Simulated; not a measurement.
Na₂O:
```
CELL_PARAMETERS angstrom
      0.00000     2.76130     2.76130
      2.76130     0.00000     2.76130
      2.76130     2.76130     0.00000
ATOMIC_POSITIONS crystal
  Na 0.25000 0.25000 0.25000
  Na 0.75000 0.75000 0.75000
  O  0.00000 0.00000 0.00000
```

Relaxed with PBEsol. DFT-PBEsol with PAW potentials gives a gap of 1.97 eV.

### Question
What gap does HSE06 give on the same cell (PAW)?

### Answer
3.44 eV, 1.47 eV more. The hybrid was solved on a coarser mesh and at special points; its gap is the smallest among all of these.

```csv
k,v1 PBEsol,c1 PBEsol,v1 HSE06,c1 HSE06
Γ,-0.01,1.97,0.00,3.44
X,-0.25,4.67,(withheld),(withheld)
L,-0.04,6.19,(withheld),(withheld)
W,-0.38,5.42,(withheld),(withheld)
K,-0.18,5.32,(withheld),(withheld)
```

### Question
Top valence (v1) and lowest conduction level (c1) in eV from each method's valence maximum (which need not be a listed point): supply the withheld HSE06 values.

### Answer

- K, v1 HSE06: -0.20
- K, c1 HSE06: 6.87
- W, v1 HSE06: -0.39
- W, c1 HSE06: 6.97
- X, v1 HSE06: -0.28
- X, c1 HSE06: 6.19
- L, v1 HSE06: -0.05
- L, c1 HSE06: 7.84

Cost on shared cores: the PBEsol run (SCF on a 9×9×9 mesh, then bands and DOS) about 7 core-seconds (a rough figure), the HSE06 run (SCF on 6×6×6, then a few points) very roughly 70 core-seconds; the tasks are unlike.

Space group Fm-3m (anti-fluorite). The cell was relaxed with PBEsol under the symmetry of its start; of distortions, only those at the zone centre were tested.

Potentials: the later of the program's two PAW sets.
